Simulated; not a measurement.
NbAs$_{4}$Ge$_{2}$:
```
CELL_PARAMETERS angstrom
      3.76387     0.00000     0.00000
     -1.88193     3.25961     0.00000
      0.00000     0.00000    47.00000
ATOMIC_POSITIONS crystal
  As 0.33333 0.66667 0.39161
  Ge 0.66667 0.33333 0.41595
  As 0.66667 0.33333 0.46804
  Nb 0.00000 0.00000 0.50000
  As 0.66667 0.33333 0.53196
  Ge 0.66667 0.33333 0.58405
  As 0.33333 0.66667 0.60839
```
Free-standing layer in the xy plane with vacuum along z and no interaction between images.

Relaxed with PBE.

Q: All from plane-wave PAW PBE, unless another level is named. Give the electronic character.

A: metallic.

Q: Give the gap with spin–orbit coupling.

A: none.

Q: Next, the work function?

A: 4.96 eV.

Space group P-6m2 (MA2Z4 (prismatic core, outer Z over the empty site)-type). The layer was typed in or built on a layer type; whether it exists free-standing was not checked. The PBE relaxation kept the symmetry of its start; whether a distortion lowers the energy is not shown. The workflow began spin-polarised and lost its moments. The result is for the non-magnetic state. The cell computed holds only one Nb atom, so no antiferromagnetic order was within reach. Scalar-relativistic: spin–orbit coupling is off unless named, which matters more the heavier the elements.

Potentials: the later of the program's two PAW sets.
